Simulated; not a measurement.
The relaxed structure here is a generated cell of Hf: the first start was made by placing the elements on the sites of a structure type, and the end was not matched to a known phase here, so it may be hypothetical. Known forms of Hf include space group No. 194.

A relaxed structure of Hf. Level of theory: PBEsol (plane waves to 420 eV, PAW, scalar-relativistic).

```cif
data_Hf
_chemical_formula_sum 'Hf1'
_space_group_name_H-M_alt 'P 1'
_space_group_IT_number 1
_cell_length_a 3.12431
_cell_length_b 3.12431
_cell_length_c 3.12431
_cell_angle_alpha 60.000
_cell_angle_beta 60.000
_cell_angle_gamma 60.000
loop_
_space_group_symop_operation_xyz
  'x, y, z'
loop_
_atom_site_label
_atom_site_type_symbol
_atom_site_fract_x
_atom_site_fract_y
_atom_site_fract_z
_atom_site_occupancy
Hf1 Hf 0.00000 0.00000 0.00000 1
```

**Question.** Find the space group and the Wyckoff positions (tolerance 0.01 Å).

**Answer.** Space group Fm-3m (No. 225); a = 4.418 Å, b = 4.418 Å, c = 4.418 Å, α = 90.00°, β = 90.00°, γ = 90.00°

```tsv
atom	site	symmetry	x	y	z
Hf	4a	m-3m	0.0000	0.0000	0.0000
```

This is the fcc (Cu type).

**Question.** Give the shortest distances between elements (the closest pairs, up to four, under 3.6 Å).

**Answer.** Hf–Hf 3.12 Å.

```yaml
volume_per_atom: 21.56 Å³
band_gap: zero (metallic)
Density of states at the Fermi level: about 1.4 states/eV/atom (0.05 eV Fermi–Dirac broadening, 18×18×18 k-mesh)
```

No spin polarisation in the result.

The run could not lose the symmetry of its start, so the end can be a saddle point.
